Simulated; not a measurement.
Ti₂Zn: course of a relaxation

Method: DFT PBEsol, scalar-relativistic, plane waves, PAW. (420 eV cutoff, 12×12×4 k-mesh, Gaussian smearing of 0.10 eV, no spin polarisation)

What was changed: biaxial strain in the a-b plane, c and atoms relaxed: +1.0 %.

Command:

```bash
dft run input.yaml --threads 1 --pin off --max-ram 1331MiB --backend cpu --events-out ev --progress --plain --runs-dir out
```

Input:

```yaml
crystal:
  lattice:
    - [2.9944087828, 0.0, 0.0]
    - [0.0, 2.9944087828, 0.0]
    - [0.0, 0.0, 10.6435712324]
  atoms:
    - { symbol: Ti, position: [0.5, 0.5, 0.1638098149] }
    - { symbol: Ti, position: [0.0, 0.0, 0.3361901851] }
    - { symbol: Ti, position: [0.0, 0.0, 0.6638098149] }
    - { symbol: Ti, position: [0.5, 0.5, 0.8361901851] }
    - { symbol: Zn, position: [0.0, 0.0, 0.0] }
    - { symbol: Zn, position: [0.5, 0.5, 0.5] }
basis:
  ecutwfc: 420
kpoints:
  mp_grid: { grid: [12, 12, 4] }
hamiltonian:
  xc: pbesol
scf:
  occupations: { method: gaussian, width: 0.1 }
output:
  forces: true
  stress: true
  eigenvalues: true
relax:
  adjacent_minimum: "off"
  f_tol: 0.008
  max_steps: 40
  cell: { stress_tol: 0.015, fix: [a, b, gamma] }
```

F is the free energy. Steps run on the plane waves of an earlier cell, but the last one, and at times one on the way, on a freshly chosen basis, so a repeated geometry can differ a little in energy. The held parts of the cell keep their stress, so P needn't end at zero.

Steps:

```csv
step,F − F(1) (eV),largest force component (eV/Å),V (Å³/atom),P (GPa)
1,0.0000,0.017,15.906,-1.65
2,-0.0047,0.053,15.715,-0.14
3,-0.0052,0.012,15.731,-0.31
4,-0.0052,0.000,15.734,-0.33
5,-0.0050,0.000,15.734,-0.33
```

Relaxed structure:

```xyz
6
Lattice="2.9944 0.0000 0.0000 0.0000 2.9944 0.0000 0.0000 0.0000 10.5288" Properties=species:S:1:pos:R:3 pbc="T T T"
Ti    1.4972    1.4972    1.7248
Ti    0.0000    0.0000    3.5396
Ti    0.0000    0.0000    6.9892
Ti    1.4972    1.4972    8.8040
Zn    0.0000    0.0000    0.0000
Zn    1.4972    1.4972    5.2644
```

Symmetry: I4/mmm, No. 139, tetragonal system. Conventional cell: a = 2.994 Å, b = 2.994 Å, c = 10.529 Å, α = 90.00°, β = 90.00°, γ = 90.00°. Around Ti (site symmetry 4mm) lie 4 Zn at 2.73 Å and 8 Ti at 2.79 to 2.99 Å. Around Zn (site symmetry 4/mmm) lie 8 Ti at 2.73 Å and 4 Zn at 2.99 Å.

The run converged. The run took of the order of 70 core-seconds.